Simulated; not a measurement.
A starting guess for W:

```yaml
crystal:
  lattice:
    - [-1.58000, 1.58000, 1.58000]
    - [1.58000, -1.58000, 1.58000]
    - [1.58000, 1.58000, -1.58000]
  atoms:
    - { symbol: W, position: [0.00000, 0.00000, 0.00000] }
```

Task: What pressure does PBEsol (plane waves, PAW) find here?

Result: -1.5 GPa.

Task: Cell and atoms are relaxed under the start's symmetry. What changes?

Result: The volume shrinks by 0.5 % and the energy changes by 0 meV/atom; space group Im-3m. Structure at the end of this first relaxation, on a 15×15×15 k-mesh:
```yaml
crystal:
  lattice:
    - [-1.57754, 1.57754, 1.57754]
    - [1.57754, -1.57754, 1.57754]
    - [1.57754, 1.57754, -1.57754]
  atoms:
    - { symbol: W, position: [0.00000, 0.00000, 0.00000] }
```

Symmetry was held in the PBEsol relaxation. No spin polarisation was allowed. Scalar-relativistic: spin–orbit coupling is off unless named, which matters more the heavier the elements.

Potentials: the later of the program's two PAW sets.
